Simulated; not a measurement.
**PtAuC₄N₄ and its competing phases**

All numbers below come from an electronic-structure code, DFT PBE, scalar-relativistic, plane waves, PAW. Settings: cutoff 420 eV, Γ-centred meshes spaced at most about 0.3 Å⁻¹, and about 0.25 Å⁻¹ or finer for metals (2π included), Gaussian smearing. Spin is collinear.

Energies over the elements count from the elements' standard structures at the same level (N₂ as a molecule), with no fitted energy shifts.

All energies are static (0 K, no zero-point motion). Spin–orbit coupling, which can matter for Au and Pt, is left out. The reference form of C is held partly by dispersion forces, which this level lacks. Another magnetic order may lie lower.

The competitors are the elements and 3 reference phases of this chemical system (from databases or known types: C3N4, CN, PtAu), relaxed at the same level; other known phases may be missing.

The candidate was reached from: two interpenetrating cyanide-bridged diamond nets.

```xyz
10
Lattice="6.1124 0.0000 0.0000 0.0000 6.1124 0.0000 0.0000 0.0000 6.1124" Properties=species:S:1:pos:R:3 pbc="T T T"
C     1.2046    1.2046    1.2046
C     1.2046    4.9078    4.9078
C     4.9078    1.2046    4.9078
C     4.9078    4.9078    1.2046
Pt    3.0562    3.0562    3.0562
Au    0.0000    0.0000    0.0000
N     1.8838    1.8838    1.8838
N     1.8838    4.2286    4.2286
N     4.2286    1.8838    4.2286
N     4.2286    4.2286    1.8838
```

Question: Where does it stand against these competitors?

Answer: Not stable. Its formation energy is 0.946 eV/atom. The lowest competing mixture at this composition is this:

```json
{"phase": "Pt", "space group": "-", "source": "element", "share of atoms": "0.1000", "ΔE_f (eV/atom)": "0.000"}
{"phase": "Au", "space group": "-", "source": "element", "share of atoms": "0.1000", "ΔE_f (eV/atom)": "-0.0026"}
{"phase": "C", "space group": "-", "source": "element", "share of atoms": "0.4000", "ΔE_f (eV/atom)": "-0.0002"}
{"phase": "N₂ gas", "space group": "-", "source": "element", "share of atoms": "0.4000", "ΔE_f (eV/atom)": "0.000"}
```

The lowest database cells of Au (-0.0026) and C (-0.0002) lie slightly below the reference, hence the non-zero entries.

The mixture lies at 0.000 eV/atom, and the candidate lies 0.95 eV/atom above it. The candidate matches no cell in the subsets of the Crystallography Open Database and the Materials Project at hand. Such a cell could exist only far from equilibrium. It carries parallel moments up to 1.0 μB.
